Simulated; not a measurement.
AlZnNO in space group P3m1 (No. 156; Al on 1b, Zn on 1c, O on 1b, N on 1c) at seven volumes, PBEsol (plane waves, PAW), shape and atoms relaxed at each. One row is withheld.

```
V (Å³/atom)  P (GPa)  gap on the k-mesh (eV)
-----------  -------  ----------------------
9.989          19.94                    2.69
10.318             ?                       ?
10.647          5.64                    2.39
10.976          0.00                    2.24
11.306         -4.84                    2.10
11.635         -8.97                    1.96
11.964        -12.51                    1.83
```

Q: Fit the shown pressures and predict the withheld one.

A: Third-order Birch–Murnaghan: P = (3/2)B₀(x^(7/2) − x^(5/2))[1 + (3/4)(B′ − 4)(x − 1)] with x = (V₀/V)^(2/3). Least squares on the six rows gives V₀ = 10.976 Å³/atom, B₀ = 173.7 GPa, B′ = 4.18. At V = 10.318, x = 1.0421 and P = 12.22 GPa. The run itself gave 12.24 GPa.

Q: Do the same for the gap.

A: A parabola in y = ln(V/V₀) gives E_g = 2.24 + (-4.8)y + (0)y² eV; at y = -0.0618 that is 2.54 eV. The run gave 2.54 eV.

The start of the workflow was typed in or built on a structure type; neither database checked (COD, Materials Project) lists it. Whether it is the stable phase at ambient conditions was not checked. The PBEsol relaxation kept the symmetry of its start; whether a distortion lowers the energy is not shown.

Potentials: the earlier of the program's two PAW sets. The files were generated under PBE; for other functionals the program regenerates the frozen cores, and for LDA and PBEsol the local potential too.
